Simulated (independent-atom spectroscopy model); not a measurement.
# X-ray reflectivity of Fe / MgO

Model calculation of the specular X-ray reflectivity by Parratt recursion with Névot-Croce roughness and Henke factors; no beam divergence or background; θ is the grazing angle of incidence, not 2θ. Photon energy 6930.3 eV; layers from the top.

```csv
layer,density (g/cm³),thickness (nm),roughness of its top (nm)
Fe,7.57,4.17,0.36
MgO,3.58,substrate,0.36
```

| θ (°) | log₁₀ R |
| --- | --- |
| 0.1 | -0.01 |
| 0.15 | -0.01 |
| 0.2 | -0.01 |
| 0.25 | -0.02 |
| 0.3 | -0.03 |
| 0.35 | -0.41 |
| 0.4 | -0.67 |
| 0.45 | -0.87 |
| 0.5 | -1.04 |
| 0.55 | -1.19 |
| 0.6 | -1.34 |
| 0.65 | -1.49 |
| 0.7 | -1.64 |
| 0.75 | -1.79 |
| 0.8 | -1.94 |
| 0.85 | -2.10 |
| 0.9 | -2.26 |
| 0.95 | -2.44 |
| 1 | -2.62 |
| 1.05 | -2.81 |
| 1.1 | -3.02 |
| 1.15 | -3.23 |
| 1.2 | -3.44 |
| 1.25 | -3.63 |
| 1.3 | -3.75 |
| 1.35 | -3.79 |
| 1.4 | -3.77 |
| 1.45 | -3.73 |
| 1.5 | -3.69 |
| 1.55 | -3.65 |
| 1.6 | -3.64 |
| 1.65 | -3.63 |
| 1.7 | -3.64 |
| 1.75 | -3.67 |
| 1.8 | -3.70 |
| 1.85 | -3.75 |
| 1.9 | -3.81 |
| 1.95 | -3.88 |
| 2 | -3.96 |
| 2.05 | -4.06 |

The reflectivity stays below one half from 0.35° on. Away from its ends the grid shows 1 minimum deeper than 0.02 in log₁₀ R, and log₁₀ R is -4.1 at 2.05°.
